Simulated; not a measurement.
ZnCdTeSe in space group P3m1 (No. 156; Zn on 1a, Cd on 1c, Te on 1a, Se on 1c) at seven volumes, plane-wave PAW PBEsol, shape and atoms relaxed at each. One row is withheld.

```json
[
 {"V (Å³/atom)": "25.483", "P (GPa)": "?"},
 {"V (Å³/atom)": "26.323", "P (GPa)": "3.37"},
 {"V (Å³/atom)": "27.163", "P (GPa)": "1.55"},
 {"V (Å³/atom)": "28.003", "P (GPa)": "0.00"},
 {"V (Å³/atom)": "28.844", "P (GPa)": "-1.31"},
 {"V (Å³/atom)": "29.684", "P (GPa)": "-2.43"},
 {"V (Å³/atom)": "30.524", "P (GPa)": "-3.37"}
]
```

Question: Fit the shown pressures and predict the withheld one.

Answer: P = (3/2)B₀(x^(7/2) − x^(5/2))[1 + (3/4)(B′ − 4)(x − 1)] with x = (V₀/V)^(2/3). Least squares on the six rows gives V₀ = 28.004 Å³/atom, B₀ = 47.4 GPa, B′ = 4.47. At V = 25.483, x = 1.0649 and P = 5.52 GPa. The run itself gave 5.51 GPa.

The first step of the workflow began from a Materials Project structure, measured or hypothetical; the Crystallography Open Database copy checked does not list it. Its standing as an ambient phase is unchecked. Symmetry was held in the PBEsol relaxation; its stability against distortions is not shown here. Spin–orbit coupling is left out wherever it is not named.

Potentials: the later of the program's two PAW sets.
